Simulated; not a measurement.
# Relaxation of Ta₂Pb

Computed with an electronic-structure code, DFT r2SCAN, scalar-relativistic, plane waves, PAW. Settings: 500 eV cutoff, 12×12×6 k-mesh, Gaussian smearing of 0.10 eV, no spin polarisation.

What was changed in Ta2C: C → Pb on all its sites, cell and atoms relaxed.

Spin–orbit coupling is left out, which can shift energies with elements as heavy as these.

Command:

```bash
dft run input.yaml --threads 1 --pin off --max-ram 2560MiB --backend cpu --events-out ev --progress --plain --runs-dir out
```

Input:

```yaml
crystal:
  lattice:
    - [3.3139744227, 0.0, 0.0]
    - [-1.6569872114, 2.8699860376, 0.0]
    - [0.0, 0.0, 6.7036822058]
  atoms:
    - { symbol: Ta, position: [0.3333333333, 0.6666666667, 0.3564324502] }
    - { symbol: Ta, position: [0.6666666667, 0.3333333333, 0.6435675498] }
    - { symbol: Pb, position: [0.0, 0.0, 0.0] }
basis:
  ecutwfc: 500
kpoints:
  mp_grid: { grid: [12, 12, 6] }
hamiltonian:
  xc: r2scan
scf:
  occupations: { method: gaussian, width: 0.1 }
output:
  forces: true
  stress: true
  eigenvalues: true
relax:
  adjacent_minimum: "off"
  f_tol: 0.01
  max_steps: 60
  cell: { stress_tol: 0.1 }
```

F is the free energy. Steps run on the plane waves of an earlier cell, but the last one, and at times one on the way, on a freshly chosen basis, so a repeated geometry can differ a little in energy.

Steps:

```csv
step,F − F(1) (eV),largest force component (eV/Å),V (Å³/atom),P (GPa)
1,0.0000,0.006,21.253,-0.25
2,0.0000,0.039,21.140,0.47
3,-0.0002,0.011,21.215,-0.02
4,-0.0003,0.002,21.205,0.02
5,-0.0002,0.002,21.205,0.02
```

Relaxed structure:

```xyz
3
Lattice="3.3141 0.0000 0.0000 -1.6571 2.8701 0.0000 0.0000 0.0000 6.6878" Properties=species:S:1:pos:R:3 pbc="T T T"
Ta    0.0000    1.9134    2.3816
Ta    1.6571    0.9567    4.3062
Pb    0.0000    0.0000    0.0000
```

The structure is trigonal, space group P-3m1 (No. 164). The conventional cell has a = 3.314 Å, b = 3.314 Å, c = 6.688 Å, α = 90.00°, β = 90.00°, γ = 120.00°. Around Ta (site symmetry 3m) lie 3 Ta at 2.71 Å and 3 Pb at 3.06 Å. Pb (site symmetry -3m) has 6 Ta at 3.06 Å and 6 Pb at 3.31 Å as nearest neighbours.

The run converged. It took 2.6 min on 1 thread of Intel(R) Xeon(R) Processor @ 2.50GHz (Skylake/Cascade Lake), with other jobs on the host, peak memory 0.63 GiB.